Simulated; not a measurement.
Computed with an electronic-structure code (plane waves, PAW, 600 eV cutoff): PBEsol, scalar-relativistic, no spin polarisation, 8×8×8 k-mesh, Gaussian smearing of 0.05 eV. The datasets are the program's generated set soft_2.

A crystal of composition XSi2, relaxed at this level of theory, gives this pattern between 10° and 80°.

Cu Kα1 powder pattern (kinematic, no thermal factors).
2θ (°) (relative intensity): 21.79 (100), 25.21 (28), 35.95 (69), 42.44 (56), 44.42 (9), 51.76 (12), 56.80 (24), 58.42 (13), 64.63 (26), 69.08 (19), 76.23 (8)

Which lattice and cell does the pattern come from?

Cubic, space group Fm-3m (No. 225), a = 7.059 Å, b = 7.059 Å, c = 7.059 Å, α = 90.00°, β = 90.00°, γ = 90.00°. The line positions fix the lattice at most, not the space group, and lines under 1 % of the strongest aren't listed; this is the group of the computed cell.

The calculation on XSi2, where X is one element, gave:

```
Band gap                                              : zero (metallic)
Density of states at the Fermi level                  : 0.91 states/(eV·atom)
f electrons (orthogonalised atomic orbitals)          : X 0.53
Formation energy from the elements (0 K, uncorrected) : 0.40 eV/atom (unstable against the elements)
Bulk modulus (Birch–Murnaghan)                        : 46 GPa
Pressure derivative B0′                               : 4.4
```

Sites: X on 4a, Si on 8c.

Which element is X?
A. Fr
B. Ac
C. Pa
D. Th

B. X is Ac, so the compound is AcSi2.

The cell came from substitution into a structure type; whether the compound takes it is for experiment to say.

Spin–orbit coupling, which matters for such heavy elements, is left out. The cell is a metal with an odd number of electrons, and spin polarisation wasn't tried.

Timing: 5 of the runs behind this (PBEsol single point; inputs of 3 atoms) needed 1.6 to 7.8 s of wall time each (median 1.7 s), on 4 threads (processor not recorded). Launch command: `dft run input.yaml --threads 4 --pin off --max-ram 4096MiB --backend cpu --events-out ev --progress --plain --runs-dir out`. The program was a development build.
